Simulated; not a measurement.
Input:

Input:
```yaml
crystal:
  lattice:
    - [2.1727091234, 1.2544141972, 3.7477832987]
    - [-2.1727091234, 1.2544141972, 3.7477832987]
    - [0.0, -2.5088283945, 3.7477832987]
  atoms:
    - { symbol: Sb, position: [0.233, 0.233, 0.233] }
    - { symbol: Sb, position: [0.767, 0.767, 0.767] }
kpoints:
  mp_grid: { grid: [7, 7, 7] }
hamiltonian:
  xc: r2scan
  dispersion: d4
  pseudopotentials: { kind: paw }
scf:
  occupations: { method: gaussian, width: 0.05 }
relax:
  f_tol: 0.02
  max_steps: 150
  cell: {}
output: { eigenvalues: true }
```

Output (shortened):

```
Pseudopotential: Sb, paw, valence charge 15
Functional definition: r2SCAN
Crystal: 2 atoms, lattice volume = 61.287 Å³
Basis set: ecut = 500 eV, 1543 PW (Γ), exchange–correlation on 144×144×144 points (64 copies of the dense FFT grid, shifted against one another)
Bands: 19, of which v1, the nominal top of the filled ones, is band 15 counted from 1 (14 counted from 0)
Symmetry: 12 space group operations
Space group: R-3m (ITA 166), of the structure as read, at distance tolerance 3.9e-5 Å
k-points: 44 of 343
SCF iter   1: F=—  HF=-12998.585684 eV  |F-HF|=—  |Δ(HF+E_count)|=         —  Δρ=4.87e-3  dr2=7.18e-3  dr2_τ=1.47e-3  ethr=1.77e-3  ⟨swp⟩=6.5  Hψ=4502  notcnv=0
preconditioner: auto → none
SCF iter   2: F=—  HF=-12998.597059 eV  |F-HF|=—  |Δ(HF+E_count)|=   1.14e-2  Δρ=2.20e-3  dr2=1.24e-3  dr2_τ=4.49e-5  ethr=2.39e-5  ⟨swp⟩=2.1  Hψ=1897  notcnv=0
SCF iter   3: F=—  HF=-12998.597961 eV  |F-HF|=—  |Δ(HF+E_count)|=   9.02e-4  Δρ=7.32e-4  dr2=1.82e-4  dr2_τ=1.43e-5  ethr=4.12e-6  ⟨swp⟩=2.1  Hψ=1088  notcnv=0
SCF iter   4: F=—  HF=-12998.598014 eV  |F-HF|=—  |Δ(HF+E_count)|=   5.31e-5  Δρ=7.32e-5  dr2=2.87e-6  dr2_τ=2.36e-7  ethr=6.06e-7  ⟨swp⟩=2.1  Hψ=1356  notcnv=0
SCF iter   5: F=—  HF=-12998.598014 eV  |F-HF|=—  |Δ(HF+E_count)|=   1.17e-7  Δρ=2.52e-5  dr2=2.58e-7  dr2_τ=4.63e-9  ethr=9.56e-9  ⟨swp⟩=2.1  Hψ=1492  notcnv=0
SCF iter   6: F=-12998.598014 eV  HF=-12998.598014 eV  |F-HF|=2.18e-8  |Δ(HF+E_count)|=   1.77e-7  Δρ=6.13e-6  dr2=1.47e-8  dr2_τ=5.28e-10  ethr=3.33e-10  ⟨swp⟩=6.5  Hψ=4283  notcnv=0
SCF 1 converged in 6 iterations: F = -12998.598014 eV  dr2 = 1.47e-8
relax step   1: F+E_penalty+E_count = -12998.59801427 eV  Δ(F+E_penalty+E_count) = +0.000e0 eV  max|allowed force component| = 1.079e-2 eV/Å  Δτ_max = 0.0000 Å  P = +0.104 GPa  Ω = 61.287 Å³  (6 SCF iters, dr2 threshold 1.00e-7 eV, accepted)
Crystal: 2 atoms, lattice volume = 61.515 Å³
Basis set: ecut = 500 eV, 1555 PW (Γ), exchange–correlation on 144×144×144 points (64 copies of the dense FFT grid, shifted against one another)
iter 1 solved again at ethr=1.53e-7 eV; its pass at ethr=3.10e-3 eV (dr2=4.58e-5 eV) is discarded
SCF iter   1: F=—  HF=-12998.597917 eV  |F-HF|=—  |Δ(HF+E_count)|=         —  Δρ=2.46e-4  dr2=3.27e-5  dr2_τ=5.01e-4  ethr=1.53e-7  ⟨swp⟩=3.1  Hψ=5583  notcnv=0
preconditioner: auto → none
SCF iter   2: F=—  HF=-12998.598796 eV  |F-HF|=—  |Δ(HF+E_count)|=   8.79e-4  Δρ=1.63e-4  dr2=9.98e-6  dr2_τ=2.47e-7  ethr=1.09e-7  ⟨swp⟩=3.0  Hψ=1572  notcnv=0
SCF iter   3: F=—  HF=-12998.598802 eV  |F-HF|=—  |Δ(HF+E_count)|=   5.75e-6  Δρ=7.14e-5  dr2=1.75e-6  dr2_τ=3.91e-8  ethr=3.33e-8  ⟨swp⟩=2.6  Hψ=1162  notcnv=0
SCF iter   4: F=-12998.598803 eV  HF=-12998.598803 eV  |F-HF|=1.05e-7  |Δ(HF+E_count)|=   1.59e-6  Δρ=1.32e-5  dr2=1.35e-7  dr2_τ=8.40e-9  ethr=6.67e-10  ⟨swp⟩=5.0  Hψ=4360  notcnv=0
SCF 2 converged in 4 iterations: F = -12998.598803 eV  dr2 = 1.35e-7
relax step   2: F+E_penalty+E_count = -12998.59880313 eV  Δ(F+E_penalty+E_count) = -7.889e-4 eV  max|allowed force component| = 2.984e-2 eV/Å  Δτ_max = 0.0017 Å  P = +0.007 GPa  Ω = 61.515 Å³  energy of the carried Pulay correction = -1.095e-5 eV  (4 SCF …
Crystal: 2 atoms, lattice volume = 61.785 Å³
Basis set: ecut = 500 eV, 1567 PW (Γ), exchange–correlation on 144×144×144 points (64 copies of the dense FFT grid, shifted against one another)
iter 1 solved again at ethr=1.52e-6 eV; its pass at ethr=3.10e-3 eV (dr2=4.57e-4 eV) is discarded
SCF iter   1: F=—  HF=-12998.569953 eV  |F-HF|=—  |Δ(HF+E_count)|=         —  Δρ=1.17e-3  dr2=4.54e-4  dr2_τ=2.30e-2  ethr=1.52e-6  ⟨swp⟩=2.5  Hψ=5773  notcnv=0
preconditioner: auto → none
SCF iter   2: F=—  HF=-12998.594103 eV  |F-HF|=—  |Δ(HF+E_count)|=   2.42e-2  Δρ=1.02e-3  dr2=4.70e-4  dr2_τ=9.40e-6  ethr=1.51e-6  ⟨swp⟩=3.0  Hψ=1851  notcnv=0
SCF iter   3: F=—  HF=-12998.594146 eV  |F-HF|=—  |Δ(HF+E_count)|=   4.31e-5  Δρ=4.04e-4  dr2=6.38e-5  dr2_τ=3.01e-6  ethr=1.51e-6  ⟨swp⟩=2.0  Hψ=1364  notcnv=0
SCF iter   4: F=—  HF=-12998.594150 eV  |F-HF|=—  |Δ(HF+E_count)|=   3.76e-6  Δρ=1.40e-4  dr2=1.72e-5  dr2_τ=4.99e-7  ethr=2.13e-7  ⟨swp⟩=2.0  Hψ=1066  notcnv=0
SCF iter   5: F=—  HF=-12998.594148 eV  |F-HF|=—  |Δ(HF+E_count)|=   1.96e-6  Δρ=3.38e-5  dr2=8.26e-7  dr2_τ=2.46e-8  ethr=5.73e-8  ⟨swp⟩=3.0  Hψ=1495  notcnv=0
SCF iter   6: F=-12998.594148 eV  HF=-12998.594148 eV  |F-HF|=6.34e-9  |Δ(HF+E_count)|=   1.05e-7  Δρ=7.20e-6  dr2=3.01e-8  dr2_τ=6.95e-10  ethr=1.85e-10  ⟨swp⟩=4.4  Hψ=4191  notcnv=0
SCF 3 converged in 6 iterations: F = -12998.594148 eV  dr2 = 3.01e-8
relax step   3: F+E_penalty+E_count = -12998.59414810 eV  Δ(F+E_penalty+E_count) = +4.655e-3 eV  max|allowed force component| = 2.322e-1 eV/Å  Δτ_max = 0.0267 Å  P = +0.638 GPa  Ω = 61.785 Å³  energy of the carried Pulay correction = -2.383e-5 eV  (6 SCF …
Crystal: 2 atoms, lattice volume = 61.708 Å³
iter 1 solved again at ethr=1.43e-6 eV; its pass at ethr=3.10e-3 eV (dr2=4.28e-4 eV) is discarded
SCF iter   1: F=—  HF=-12998.586334 eV  |F-HF|=—  |Δ(HF+E_count)|=         —  Δρ=1.03e-3  dr2=4.32e-4  dr2_τ=1.53e-2  ethr=1.43e-6  ⟨swp⟩=2.1  Hψ=5447  notcnv=0
preconditioner: auto → none
SCF iter   2: F=—  HF=-12998.598964 eV  |F-HF|=—  |Δ(HF+E_count)|=   1.26e-2  Δρ=7.92e-4  dr2=2.39e-4  dr2_τ=5.31e-6  ethr=1.43e-6  ⟨swp⟩=3.0  Hψ=1791  notcnv=0
SCF iter   3: F=—  HF=-12998.599031 eV  |F-HF|=—  |Δ(HF+E_count)|=   6.77e-5  Δρ=2.89e-4  dr2=5.41e-5  dr2_τ=2.63e-6  ethr=7.97e-7  ⟨swp⟩=2.0  Hψ=1496  notcnv=0
SCF iter   4: F=—  HF=-12998.599017 eV  |F-HF|=—  |Δ(HF+E_count)|=   1.39e-5  Δρ=3.18e-5  dr2=4.18e-7  dr2_τ=1.67e-7  ethr=1.80e-7  ⟨swp⟩=2.0  Hψ=1496  notcnv=0
SCF iter   5: F=—  HF=-12998.599017 eV  |F-HF|=—  |Δ(HF+E_count)|=   4.32e-8  Δρ=8.65e-6  dr2=2.70e-8  dr2_τ=8.70e-10  ethr=1.39e-9  ⟨swp⟩=2.0  Hψ=1479  notcnv=0
SCF iter   6: F=—  HF=-12998.599017 eV  |F-HF|=—  |Δ(HF+E_count)|=   4.48e-8  Δρ=1.21e-6  dr2=6.15e-10  dr2_τ=1.73e-11  ethr=9.00e-11  ⟨swp⟩=2.0  Hψ=1056  notcnv=0
SCF iter   7: F=—  HF=-12998.599017 eV  |F-HF|=—  |Δ(HF+E_count)|=  7.02e-10  Δρ=2.73e-7  dr2=2.82e-11  dr2_τ=9.05e-13  ethr=2.05e-12  ⟨swp⟩=2.8  Hψ=1560  notcnv=0
SCF iter   8: F=-12998.599017 eV  HF=-12998.599017 eV  |F-HF|=9.09e-12  |Δ(HF+E_count)|=  1.46e-11  Δρ=1.14e-7  dr2=6.78e-12  dr2_τ=1.86e-13  ethr=1.00e-12  ⟨swp⟩=6.3  Hψ=4064  notcnv=0
SCF 4 converged in 8 iterations: F = -12998.599017 eV  dr2 = 6.78e-12
relax step   4: F+E_penalty+E_count = -12998.59901735 eV  Δ(F+E_penalty+E_count) = -2.142e-4 eV  max|allowed force component| = 2.774e-3 eV/Å  Δτ_max = 0.0048 Å  P = -0.005 GPa  Ω = 61.708 Å³  energy of the carried Pulay correction = -2.029e-5 eV  (8 SCF iters, accepted)
Crystal: 2 atoms, lattice volume = 61.708 Å³
iter 1 solved again at ethr=1.95e-7 eV; its pass at ethr=3.10e-3 eV (dr2=5.85e-5 eV) is discarded
SCF iter   1: F=—  HF=-12998.599041 eV  |F-HF|=—  |Δ(HF+E_count)|=         —  Δρ=4.66e-6  dr2=1.78e-9  dr2_τ=1.98e-8  ethr=1.95e-7  ⟨swp⟩=3.0  Hψ=6538  notcnv=0
preconditioner: auto → none
SCF iter   2: F=—  HF=-12998.599042 eV  |F-HF|=—  |Δ(HF+E_count)|=   5.04e-7  Δρ=2.26e-6  dr2=4.21e-10  dr2_τ=2.21e-10  ethr=5.93e-12  ⟨swp⟩=3.8  Hψ=2221  notcnv=0
SCF iter   3: F=—  HF=-12998.599042 eV  |F-HF|=—  |Δ(HF+E_count)|=   5.27e-9  Δρ=8.11e-7  dr2=5.19e-11  dr2_τ=3.06e-11  ethr=1.40e-12  ⟨swp⟩=2.0  Hψ=1496  notcnv=0
SCF iter   4: F=-12998.599042 eV  HF=-12998.599042 eV  |F-HF|=7.28e-12  |Δ(HF+E_count)|=  8.40e-10  Δρ=1.07e-7  dr2=3.30e-12  dr2_τ=6.83e-13  ethr=1.00e-12  ⟨swp⟩=7.4  Hψ=4344  notcnv=0
SCF 5 converged in 4 iterations: F = -12998.599042 eV  dr2 = 3.30e-12
relax step   5: F+E_penalty+E_count = -12998.59904189 eV  Δ(F+E_penalty+E_count) = -2.455e-5 eV  max|allowed force component| = 2.781e-3 eV/Å  Δτ_max = 0.0000 Å  P = -0.005 GPa  Ω = 61.708 Å³  stress off target by 8.22e-3 GPa  SCF on the basis re-selected at …
basis re-selected at this cell: Δ(F+E_penalty+E_count) = -2.455e-5 eV, ΔP = +0.001 GPa vs the last step
the relaxation is at rest under the 12 symmetry operations that the run kept from its start: a minimum is not shown …
SCF converged after 4 iterations
Stability not checked: this state was not tested for a lower state beside it, because too few of the mixer's solves of this state at the end of the SCF gave a …
Free energy (F): -12998.599042 eV
Harris-Foulkes:  -12998.599042 eV  (|F-HF|=7.28e-12)
Internal energy: -12998.599042 eV  (E = F + TS)
E sigma→0 (E₀):  -12998.599042 eV
Fermi energy:    9.733713 eV
--- Per-component energies (eV) ---
  E_band       = -368.523460
  E_kinetic    = 411.994367
  E_local      = -3232.744797  (includes V_loc(G=0)·N_el)
  E_nonlocal   = 725.835633
  E_hartree    = 1465.326138
  E_xc         = -254.305416
  E_vxc        = -205.014051  (∫ρ·V_xc dr)
  E_paw        = -9203.616392  (= ΣΔE_a)
  E_vpaw       = -1013.093422  (= ΣTr[D̂ρ^β])
  E_aug_tail   = -0.000001  (compensation charges beyond the density's cutoff)
  E_vtau       = 13.846430  (kinetic-family band-sum trace: ∫τ·v_τ [+ j·A + Jᵃ·Aᵃ] dr)
  E_ewald      = -2911.766768
  E_disp       = -0.333879  (pairwise vdW)
  E_core_change = 1.012074  (= ΣΔE_core)
  E_smearing   =  0.000000  (= −TS)
  E_closure    = 0.000000  (closes the sum)
  Σ components = -12998.599042   (vs F -12998.599042, Δ=0.00e0)
  [band-id]    e_kinetic+e_local+e_nonlocal+2·e_hartree+e_vxc+e_vpaw+e_augmentation_tail+e_vtau = -368.523566   (vs E_band -368.523460, Δ=-1.06e-4)
--- Forces (eV/Å), atoms counted from 1 ---
  atom   1  Sb     0.00000000     0.00000000    -0.00278093
  atom   2  Sb     0.00000000     0.00000000     0.00278093
  max |Σ_I F_I| component: 0.00e0 eV/Å
--- Stress (GPa, compression-positive) ---
       -0.008217       0.000000       0.000000
        0.000000      -0.008217       0.000000
        0.000000       0.000000       0.002779
  P = ⅓ Tr σ = -0.0046 GPa (-0.046 kbar)
--- Band table (eV; the first three rows and the last of 44) ---
  k-point 0: bands = ["-20.5832", "-20.5832", "-20.4918", "-20.4918", "-20.4587", "-20.3715", "-20.3715", "-20.3619", "-20.2891", "-20.2891", "-3.4658", "4.8142", "7.5215", "7.7380", "7.7380", "11.7870", "12.4610", "12.4610", "15.2461"]
  k-point 1: bands = ["-20.5754", "-20.5714", "-20.4878", "-20.4847", "-20.4539", "-20.3771", "-20.3751", "-20.3676", "-20.3004", "-20.2976", "-3.2328", "3.8303", "7.5506", "7.6823", "8.1488", "11.6517", "11.9663", "11.9766", "14.6500"]
  k-point 2: bands = ["-20.5559", "-20.5387", "-20.4782", "-20.4653", "-20.4400", "-20.3925", "-20.3923", "-20.3775", "-20.3291", "-20.3191", "-2.5439", "2.0219", "7.5731", "7.5924", "8.7134", "10.8019", "10.9830", "11.0400", "15.3298"]
  k-point 43: bands = ["-20.5383", "-20.5353", "-20.4738", "-20.4702", "-20.4398", "-20.3862", "-20.3839", "-20.3800", "-20.3416", "-20.3390", "-1.7700", "0.6321", "6.2923", "7.6270", "8.7897", "10.6894", "11.0542", "12.8246", "16.3334"]
--- Relaxed structure (4 steps of the walk, 3 accepted, 1 SCFs on fresh bases) ---
  F+E_penalty+E_count = -12998.59904189 eV   max|allowed force component| = 2.781e-3 eV/Å   (the final SCF, on the basis selected at the relaxed cell)
  cell:  # Å, volume = 61.7076 Å³
    - [2.1676025185217407, 1.2514658975477777, 3.7913064621329675]
    - [-2.1676025185217407, 1.2514658975477777, 3.7913064621329675]
    - [0.0, -2.502931795146136, 3.791306462116271]
  atoms:
    - { symbol: Sb, position: [0.23242222380431873, 0.23242222380431873, 0.23242222380431873] }
    - { symbol: Sb, position: [0.7675777761956813, 0.7675777761956813, 0.7675777761956813] }
```

Cost: about 40 core-seconds (a rough figure) on shared cores.

The cell was relaxed with r²SCAN+D4 under the symmetry of its start. On this 7×7×7 mesh every band is either full or empty, so the smearing term is zero. That does not make antimony an insulator: it is a semimetal, whose small electron and hole pockets a coarse mesh can miss. Spin–orbit coupling is left out wherever it is not named.

Potentials: the later of the program's two PAW sets.

The program is a plane-wave DFT code.
